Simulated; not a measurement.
A plane-wave DFT run (scalar-relativistic PAW potentials unless the input names others): input and command.

```yaml
crystal:
  lattice:
    - [0.0, 4.4003448315, 4.4003448315]
    - [4.4003448315, 0.0, 4.4003448315]
    - [4.4003448315, 4.4003448315, 0.0]
  atoms:
    - { symbol: Na, position: [0.25, 0.25, 0.25] }
    - { symbol: Na, position: [0.75, 0.75, 0.75] }
    - { symbol: Ir, position: [0.0, 0.0, 0.0], spin: 1.0 }
    - { symbol: Au, position: [0.5, 0.5, 0.5] }
    - { symbol: F, position: [0.231168, 0.231168, 0.768832] }
    - { symbol: F, position: [0.231168, 0.768832, 0.768832] }
    - { symbol: F, position: [0.768832, 0.768832, 0.231168] }
    - { symbol: F, position: [0.231168, 0.768832, 0.231168] }
    - { symbol: F, position: [0.768832, 0.231168, 0.768832] }
    - { symbol: F, position: [0.768832, 0.231168, 0.231168] }
basis:
  ecutwfc: 500
kpoints:
  mp-grid: { grid: [8, 8, 8] }
hamiltonian:
  xc: r2scan
scf:
  occupations: { method: gaussian, width: 0.05 }
  max_iter: 60
output:
  forces: true
  eigenvalues: true
  stress: true
magnetization:
  spin_polarized: true
```

```bash
dft run input.yaml --threads 2 --pin off --max-ram 3584MiB --backend cpu --events-out ev --progress --plain --runs-dir out
```

What is wrong with this input?

The program refuses it, because of a misspelt key (the key kpoints.mp_grid typed as mp-grid). With the key spelt rightly it is accepted.

Abridged log:
```
Error: YAML parse error: error: line 20 column 3: unknown field `mp-grid`, expected one of mp_grid, list, band_path, initial_grid, further_shifts
  --> <input>:20:3
   |
18 |   ecutwfc: 500
19 | kpoints:
20 |   mp-grid: { grid: [8, 8, 8] }
   |   ^ unknown field `mp-grid`, expected one of mp_grid, list, band_path, initial_grid, further_shifts
21 | hamiltonian:
22 |   xc: r2scan
   |
```